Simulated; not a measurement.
The relaxed structure here is a generated cell of Be: the first start was made by placing the elements on the sites of a structure type, and the end was not matched to a known phase here, so it may be hypothetical. Known forms of Be include space group No. 194.

A relaxed structure of Be. Space group I4/mmm (No. 139). Method: PBEsol (plane waves to 420 eV, PAW, scalar-relativistic).

```cif
data_Be4
_chemical_formula_sum 'Be4'
_space_group_name_H-M_alt 'I4/mmm'
_space_group_IT_number 139
_space_group_name_Hall '-I 4 2'
_cell_length_a 2.21727
_cell_length_b 2.21727
_cell_length_c 7.41818
_cell_angle_alpha 90.000
_cell_angle_beta 90.000
_cell_angle_gamma 90.000
loop_
_atom_site_label
_atom_site_type_symbol
_atom_site_symmetry_multiplicity
_atom_site_Wyckoff_symbol
_atom_site_fract_x
_atom_site_fract_y
_atom_site_fract_z
_atom_site_occupancy
Be1 Be 4 e 0.00000 0.00000 0.14892 1
```
(The calculation used a cell of 2 atoms; values per cell refer to that cell.)

For Be, the volume per atom is 9.12 Å³. The density is 1.64 g/cm³ and the band gap is no gap (metallic). The density of states at the Fermi level is about 0.34 states/eV/atom (0.05 eV Fermi–Dirac broadening, 29×29×29 k-mesh) and the shortest distances is Be–Be 2.17 Å. The k-mesh is 29×29×29.

No spin polarisation in the result.

The run could not lose the symmetry of its start, so the end can be a saddle point.
